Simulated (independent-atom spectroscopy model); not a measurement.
**X-ray fluorescence of Mg₂BBrN₂**

Material: Mg₂BBrN₂, density 2.917 g/cm³ (from a DFT-relaxed cell). Calculated with the Sherman equation for a thick sample under monochromatic light: primary fluorescence only, ideal detector. Only a fixed set of main lines is modelled (Kα, Kβ; from Sc Lℓ, Lη, Lα, Lβ1-4,6,15, Lγ1-3; from Gd Mα and Mβ, which are rough), and Siegbahn partners within 80 eV are merged at their weighted mean. Lines under 1 keV or 0.3 % are left out.

Conditions: 30 keV photons, incidence 30°, take-off 60° from the surface.

```
energy (keV)  assignment  relative intensity  depth (μm)
      11.908    Br Kα1,2               100.0          88
      13.290    Br Kβ1,3                17.8         100
      13.469      Br Kβ2                 1.4         100
```

The depth is the 1/e sampling depth of each line in this geometry.

No peak is listed for Mg, B, N: its lines are not excited, lie outside the range or fall under the cut.
